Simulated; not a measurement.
SrHfN₂:
```xyz
4
Lattice="1.6456 0.9501 5.8156 -1.6456 0.9501 5.8156 0.0000 -1.9001 5.8156" Properties=species:S:1:pos:R:3 pbc="T T T"
Sr     0.0000     0.0000     0.0000
Hf     0.0000     0.0000     8.7234
N      0.0000     0.0000     4.0676
N      0.0000     0.0000    13.3792
```

Relaxed with LDA. Special points in fractions of this cell's reciprocal vectors: Γ (0.000, 0.000, 0.000); T (0.500, 0.500, 0.500); H2 (0.816, 0.184, 0.500); H0 (0.500, -0.184, 0.184); L (0.500, 0.000, 0.000); S0 (0.342, -0.342, 0.000); S2 (0.658, 0.000, 0.342); F (0.500, 0.000, 0.500).

Q: List the band energies nearest the valence-band maximum at these points for DFT-LDA with PAW potentials.

A: In eV from the valence-band maximum; about four levels below and three above (degenerate sets whole), none deeper than 8.9 eV; points with the same levels are listed once.

```json
[
 {"k": "Γ", "below": "-3.09 -3.09 -0.19 0.00 0.00", "above": "2.31 3.01 3.01"},
 {"k": "T", "below": "-2.91 -2.91 -2.03 -0.51 -0.51", "above": "3.02 3.41 3.41"},
 {"k": "H2", "below": "-2.87 -2.05 -1.92 -1.48", "above": "2.77 4.20 4.93"},
 {"k": "L", "below": "-2.39 -1.97 -1.93 -1.23", "above": "2.21 2.31 5.42"},
 {"k": "S0", "below": "-2.87 -2.02 -1.97 -1.43", "above": "2.85 4.47 4.62"},
 {"k": "F", "below": "-2.80 -2.01 -0.67 -0.56", "above": "0.08 5.05 5.57"}
]
```

Space group R-3m. The workflow started from a Materials Project entry (that database holds measured and hypothetical structures alike); the Crystallography Open Database copy checked does not list it. Its standing as an ambient phase is unchecked. The LDA relaxation kept the symmetry of its start; of distortions, only those at the zone centre were tested. The run is not spin-polarised. Spin–orbit coupling is left out wherever it is not named.

Potentials: the later of the program's two PAW sets.
